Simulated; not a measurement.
Relaxed-ion elastic tensor of ZnSnP2 (chalcopyrite, space group No. 122) in GPa (Voigt order), DFT-PBE with PAW potentials; density 4.39 g/cm³, 23.24 Å³ per atom.

```csv
,1,2,3,4,5,6
1,99.1,47.3,47.3,0.0,0.0,0.0
2,47.3,99.1,47.3,0.0,0.0,0.0
3,47.3,47.3,102,0.0,0.0,0.0
4,0.0,0.0,0.0,50.8,0.0,0.0
5,0.0,0.0,0.0,0.0,50.8,0.0
6,0.0,0.0,0.0,0.0,0.0,50.5
```

**Question.** Is the crystal mechanically stable?

**Answer.** Yes: the smallest eigenvalue of C is 50.5 GPa.

**Question.** Work out the Voigt, Reuss and Hill averages.

**Answer.** K_V = 64.8, K_R = 64.8, K_H = 64.8; G_V = 40.9, G_R = 37.0, G_H = 39.0 GPa.

**Question.** Give Young's modulus, Poisson's ratio, Pugh's ratio and the universal anisotropy index.

**Answer.** E = 9KG/(3K + G) = 97.4 GPa; ν = 0.25; K/G = 1.66 (near the Pugh limit of 1.75, no verdict); A_U = 5G_V/G_R + K_V/K_R − 6 = 0.54.

**Question.** Estimate the sound speeds and the Debye temperature.

**Answer.** v_l = √((K + 4G/3)/ρ) = 5150 m/s, v_t = √(G/ρ) = 2980 m/s, mean 3310 m/s; Θ = (h/k)(3n/4πV)^(1/3) v_m = 345 K.

**Question.** How much does each axis shrink under pressure?

**Answer.** Linear compressibilities β_i = Σ_j S_ij (j = 1 to 3): x 5.2, y 5.2, z 5.0 per TPa.

Space group I-42d (chalcopyrite). Symmetry was held in the PBE relaxation. Spin–orbit coupling is left out wherever it is not named.

Potentials: the later of the program's two PAW sets.
